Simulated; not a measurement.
Geometry optimisation: input, command and trajectory.

```yaml
crystal:
  lattice:
    - [0.0, 2.5570541502, 2.5570541502]
    - [2.5570541502, 0.0, 2.5570541502]
    - [2.5570541502, 2.5570541502, 0.0]
  atoms:
    - { symbol: Nb, position: [0.0, 0.0, 0.0] }
    - { symbol: Zn, position: [0.75, 0.75, 0.75] }
basis:
  ecutwfc: 420
kpoints:
  mp_grid: { grid: [6, 6, 6] }
hamiltonian:
  xc: pbe
scf:
  occupations: { method: gaussian, width: 0.1 }
  lower_state_search: "off"
output:
  forces: true
  stress: true
  eigenvalues: true
relax:
  adjacent_minimum: "off"
  f_tol: 0.04
  max_steps: 70
  cell: { stress_tol: 0.4 }
```

```bash
dft run input.yaml --threads 1 --pin off --max-ram 2560MiB --backend cpu --events-out ev --progress --plain --runs-dir out
```

These are results of DFT PBE, scalar-relativistic, plane waves, PAW, not measurements.

Of 8 frames 7 are shown, positions in Å and forces in eV/Å; the SCF threshold varies from step to step. Steps run on the plane waves of an earlier cell, with a Pulay correction in the pressure. The basis is chosen afresh for the last frame, the zero of the energies, and at times for earlier ones too; energy and pressure step there, also at an unchanged geometry. Here that happened at step 6 (-12 meV/atom, 0.9 GPa); the frames before carry an error of that size.

```xyz
2
Lattice="0.0000 2.5571 2.5571 2.5571 0.0000 2.5571 2.5571 2.5571 0.0000" Properties=species:S:1:pos:R:3:forces:R:3 pbc="T T T" step=1 free_energy_over_end_meV_per_atom=841.20 pressure_GPa=53.14
Nb    0.0000    0.0000    0.0000    0.0000    0.0000    0.0000
Zn    3.8356    3.8356    3.8356    0.0000    0.0000    0.0000
2
Lattice="0.0000 2.6817 2.6817 2.6817 0.0000 2.6817 2.6817 2.6817 0.0000" Properties=species:S:1:pos:R:3:forces:R:3 pbc="T T T" step=2 free_energy_over_end_meV_per_atom=260.57 pressure_GPa=22.78
Nb    0.0000    0.0000    0.0000    0.0000    0.0000    0.0000
Zn    4.0226    4.0226    4.0226    0.0000    0.0000    0.0000
2
Lattice="0.0000 2.7929 2.7929 2.7929 0.0000 2.7929 2.7929 2.7929 0.0000" Properties=species:S:1:pos:R:3:forces:R:3 pbc="T T T" step=3 free_energy_over_end_meV_per_atom=43.71 pressure_GPa=6.68
Nb    0.0000    0.0000    0.0000    0.0000    0.0000    0.0000
Zn    4.1893    4.1893    4.1893    0.0000    0.0000    0.0000
2
Lattice="0.0000 2.8529 2.8529 2.8529 0.0000 2.8529 2.8529 2.8529 0.0000" Properties=species:S:1:pos:R:3:forces:R:3 pbc="T T T" step=4 free_energy_over_end_meV_per_atom=12.85 pressure_GPa=0.62
Nb    0.0000    0.0000    0.0000    0.0000    0.0000    0.0000
Zn    4.2793    4.2793    4.2793    0.0000    0.0000    0.0000
2
Lattice="0.0000 2.8599 2.8599 2.8599 0.0000 2.8599 2.8599 2.8599 0.0000" Properties=species:S:1:pos:R:3:forces:R:3 pbc="T T T" step=5 free_energy_over_end_meV_per_atom=12.59 pressure_GPa=-0.01
Nb    0.0000    0.0000    0.0000    0.0000    0.0000    0.0000
Zn    4.2899    4.2899    4.2899    0.0000    0.0000    0.0000
2
Lattice="0.0000 2.8599 2.8599 2.8599 0.0000 2.8599 2.8599 2.8599 0.0000" Properties=species:S:1:pos:R:3:forces:R:3 pbc="T T T" step=6 free_energy_over_end_meV_per_atom=0.71 pressure_GPa=0.85
Nb    0.0000    0.0000    0.0000    0.0000    0.0000    0.0000
Zn    4.2899    4.2899    4.2899    0.0000    0.0000    0.0000
2
Lattice="0.0000 2.8696 2.8696 2.8696 0.0000 2.8696 2.8696 2.8696 0.0000" Properties=species:S:1:pos:R:3:forces:R:3 pbc="T T T" step=8 free_energy_over_end_meV_per_atom=0.00 pressure_GPa=0.12
Nb    0.0000    0.0000    0.0000    0.0000    0.0000    0.0000
Zn    4.3043    4.3043    4.3043    0.0000    0.0000    0.0000
```

The start puts this composition into another compound's structure type, which needn't suit it. The cell swells from 16.7 to 23.6 Å³ an atom, so the end can be far from any stable crystal. At the end the space group is F-43m (tolerance 0.05 Å).

Time: 11 s on 1 thread of Arm Neoverse V1, with other jobs on the host, peak memory 0.31 GiB.

The k mesh is coarse.